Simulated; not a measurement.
Consider the following.

Cs2NaFeF6:
```cif
data_Cs2F6FeNa
_chemical_formula_sum 'Cs2 Na1 Fe1 F6'
_space_group_name_H-M_alt 'P 1'
_space_group_IT_number 1
_cell_length_a 6.16332
_cell_length_b 6.16332
_cell_length_c 6.16332
_cell_angle_alpha 60.000
_cell_angle_beta 60.000
_cell_angle_gamma 60.000
loop_
_space_group_symop_operation_xyz
  'x, y, z'
loop_
_atom_site_label
_atom_site_type_symbol
_atom_site_fract_x
_atom_site_fract_y
_atom_site_fract_z
_atom_site_occupancy
Cs1 Cs 0.75000 0.75000 0.75000 1
Cs2 Cs 0.25000 0.25000 0.25000 1
Na1 Na 0.50000 0.50000 0.50000 1
Fe1 Fe 0.00000 0.00000 0.00000 1
F1 F 0.77520 0.22480 0.77520 1
F2 F 0.22480 0.77520 0.22480 1
F3 F 0.77520 0.22480 0.22480 1
F4 F 0.22480 0.77520 0.77520 1
F5 F 0.77520 0.77520 0.22480 1
F6 F 0.22480 0.22480 0.77520 1
```
The run is spin-polarised.

This is the r²SCAN-relaxed structure.

All from r²SCAN in a plane-wave PAW code, unless another level is named. Give the Bader charges.

Cs +0.92, Na +0.91, Fe +2.06, F -0.80 e.

Space group Fm-3m. The workflow started from a Materials Project entry (that database holds measured and hypothetical structures alike); the Crystallography Open Database copy checked does not list it. COD files the formula under space group No. 166, so this cell is another polymorph or a model. Its standing as an ambient phase is unchecked. Symmetry was held in the r²SCAN relaxation; its stability against distortions is not shown here. Spin order of the final state: ferromagnetic, chosen from 3 collinear starts compared on coarse meshes (ties went to the first, and starts can fall back to one state), not a proven ground state. Other orbital occupations within this spin state were not tried. No Hubbard U is applied. Spin–orbit coupling is left out wherever it is not named.

Potentials: the later of the program's two PAW sets.
